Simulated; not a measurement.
Input:

Te2Pt:
Space group P-3m1 (No. 164); a = b = 4.0880 Å, c = 5.3943 Å, α = β = 90.00°, γ = 120.00°

```tsv
atom	site	symmetry	x	y	z
Te	2d	3m.	0.3333	0.6667	0.2526
Pt	1a	-3m.	0.0000	0.0000	0.0000
```

This is the PBE-relaxed structure.

Question: All from the unnamed program at the PBE level (PAW), unless another level is named. Give the electronic character.

Answer: metallic (no gap).

Question: Give the formation energy from the elements (no fitted shifts).

Answer: -0.39 eV/atom.

Question: Next, the density of states at the Fermi level?

Answer: 0.41 states/eV per atom (mean over ±0.08 eV).

Symmetry was held in the PBE relaxation. The run is not spin-polarised. A crystal of weakly bound layers computed without a dispersion correction: the cell and the soft elastic constants depend strongly on that. The references are the lowest solids computed at this level, not always the standard phases. Scalar-relativistic: spin–orbit coupling is off unless named, which matters more the heavier the elements.

Potentials: the earlier of the program's two PAW sets.
